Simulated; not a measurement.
Relaxed-ion elastic tensor of Hf (diamond, Fd-3m) in GPa (Voigt order), PBEsol in a plane-wave PAW code; density 9.17 g/cm³, 32.32 Å³ per atom.

```
-34.4   62.0   62.0    0.0    0.0    0.0
 62.0  -34.4   62.0    0.0    0.0    0.0
 62.0   62.0  -34.4    0.0    0.0    0.0
  0.0    0.0    0.0   -295    0.0    0.0
  0.0    0.0    0.0    0.0   -295    0.0
  0.0    0.0    0.0    0.0    0.0   -295
```

Task: Is the crystal mechanically stable?

Result: No: the smallest eigenvalue of C is -295 GPa.

The start of the workflow was typed in or built on a structure type; neither database checked (COD, Materials Project) lists it. It is not the phase usual at ambient conditions (space group No. 194). The cell was relaxed with PBEsol under the symmetry of its start. At this level the phase is mechanically unstable. No spin polarisation was allowed. As this level gives no gap, shear constants depend on the k-mesh and smearing (Fermi–Dirac, 0.1 eV here). Scalar-relativistic: spin–orbit coupling is off unless named, which matters more the heavier the elements.

Potentials: the earlier of the program's two PAW sets. The files were generated under PBE; for other functionals the program regenerates the frozen cores, and for LDA and PBEsol the local potential too.
